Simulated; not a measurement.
CoSn in space group P6/mmm (No. 191; Co on 3f, Sn on 2d, Sn on 1a), a = b = 5.295 Å, c = 4.233 Å, α = β = 90.00°, γ = 120.00°.

Relaxed with the unnamed program at the PBE level (PAW). Indices refer to the conventional cell of P6/mmm, a = b = 5.295 Å, c = 4.233 Å, α = β = 90.00°, γ = 120.00°.

### Question
Simulate the powder diffraction pattern (Cu Kα, λ = 1.54184 Å; lines above 1 %) up to 2θ = 90°.

### Answer
Simulated powder pattern, Cu Kα, λ = 1.54184 Å (kinematic, ideal powder, no thermal factors, no anomalous dispersion; the 30 strongest lines at most, above 1 %, up to 2θ = 90°):

```csv
2θ (°),d (Å),I/Imax (%),hkl
19.36,4.586,10,(1 0 -1 0)
20.99,4.233,3.5,(0001)
28.70,3.110,59,(1 0 -1 1)
33.86,2.647,54,(1 1 -2 0)
39.30,2.293,14,(2 0 -2 0)
40.18,2.245,25,(1 1 -2 1)
42.72,2.116,32,(0002)
44.96,2.016,100,(2 0 -2 1)
47.30,1.922,1.8,(1 0 -1 2)
52.82,1.733,1.3,(2 1 -3 0)
55.59,1.653,26,(1 1 -2 2)
57.45,1.604,17,(2 1 -3 1)
59.43,1.555,7.8,(2 0 -2 2)
60.58,1.529,9.9,(3 0 -3 0)
64.85,1.438,5.8,(3 0 -3 1)
69.73,1.349,4.7,(1 0 -1 3)
71.24,1.324,20,(2 2 -4 0)
76.51,1.245,3.5,(1 1 -2 3)
76.94,1.239,9.9,(3 0 -3 2)
78.53,1.218,6.8,(3 1 -4 1)
79.82,1.202,17,(2 0 -2 3)
84.52,1.146,1.3,(4 0 -4 0)
86.77,1.122,23,(2 2 -4 2)
88.33,1.107,13,(4 0 -4 1)
89.59,1.094,5.1,(2 1 -3 3)
```

Symmetry was held in the PBE relaxation. No spin polarisation was allowed. Axis ratios of metals converge slowly with the k-mesh, so a and c are less sure than the volume. Scalar-relativistic: spin–orbit coupling is off unless named, which matters more the heavier the elements.

Potentials: the later of the program's two PAW sets.
